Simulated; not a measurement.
In PBEsol (plane waves, PAW), Nb2O5 in the monoclinic phase (C2/m; Nb on 4i, O on 4i, O on 2a, O on 4i) relaxes to a = 12.869 Å, b = 3.820 Å, c = 3.958 Å, β = 90.7°. O on 2a has 2 nearest neighbours from 1.90 Å (linear). Against the elements it lies at -2.65 eV/atom, with no fitted shifts.

The Kohn–Sham gap is 2.17 eV (indirect). The screened hybrid HSE06 puts the gap at 3.62 eV. Gap from PBEsol with spin–orbit coupling: 2.17 eV. Electrons at the band edge weigh 0.43, 0.46, 1.9 mₑ (principal values).

The bulk modulus is 146 GPa.

The first step of the workflow began from a Materials Project structure, measured or hypothetical; the Crystallography Open Database copy checked does not list it. COD files the formula under space group No. 3, 15, 139. Whether it is the stable phase at ambient conditions was not checked. The cell was relaxed with PBEsol under the symmetry of its start; whether a distortion lowers the energy is not shown. The run is not spin-polarised. The references are the lowest solids computed at this level, not always the standard phases (solids in place of the gases). Scalar-relativistic: spin–orbit coupling is off unless named, which matters more the heavier the elements.

Potentials: the later of the program's two PAW sets.
